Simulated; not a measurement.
## YCl and its competing phases

Theory: DFT PBE, scalar-relativistic, plane waves, PAW. Settings: cutoff 420 eV, Γ-centred meshes spaced at most about 0.3 Å⁻¹, and about 0.25 Å⁻¹ or finer for metals (2π included), Gaussian smearing. No spin polarisation.

Formation energies are uncorrected and refer to the elements' standard structures at the same level (Cl₂ as a molecule).

These are static total energies at zero pressure.

The competitors are the elements and 3 reference phases of this chemical system (from databases or known types: Y2Cl3, YCl, YCl3), relaxed at the same level; other known phases may be missing.

The candidate was reached from: YCl type. Only a and b repeat, and vacuum parts the sheet from its images along c.

```
CELL_PARAMETERS angstrom
3.74181 0.00000 0.00000
-1.87091 3.24050 0.00000
0.00000 0.00000 36.09817
ATOMIC_POSITIONS crystal
Y 0.66667 0.33333 0.25144
Y 0.33333 0.66667 0.33030
Cl 0.00000 0.00000 0.20291
Cl 0.00000 0.00000 0.37884
```

Task: Is it stable, and against what?

Result: Not stable. Its formation energy is -1.498 eV/atom. The lowest competing mixture at this composition is this:

```csv
phase,space group,source,share of atoms,ΔE_f (eV/atom)
Y,-,element,0.1667,0.000
Y2Cl3,C2/m (No. 12),Materials Project,0.8333,-1.906
```

The mixture lies at -1.588 eV/atom, and the candidate lies 90 meV/atom above it. The rivals are bulk phases, so the margin includes the cost of making a free sheet. Whether it is a true minimum wasn't tested by phonons.
